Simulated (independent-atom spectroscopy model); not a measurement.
## TbCo₆Ge₆: ion backscattering

Material: TbCo₆Ge₆, density 8.875 g/cm³ (from a DFT-relaxed cell). Calculated for a thin film: kinematic factor at the mean atomic weight, Rutherford cross section in the laboratory frame with L'Ecuyer screening, area = atoms × cross section. Energy loss, isotope splitting and nuclear resonances are left out, resolution is ideal, and atoms about as light as the ion give no peak.

Conditions: 2 MeV ⁷Li ions, scattering angle 165°.

```tsv
energy (keV)	assignment	relative intensity	kinematic factor	cross section (b/sr)
1250	Co	70.6	0.6248	2.13
1366	Ge	100.0	0.6832	3.01
1681	Tb	68.9	0.8406	12.4
```
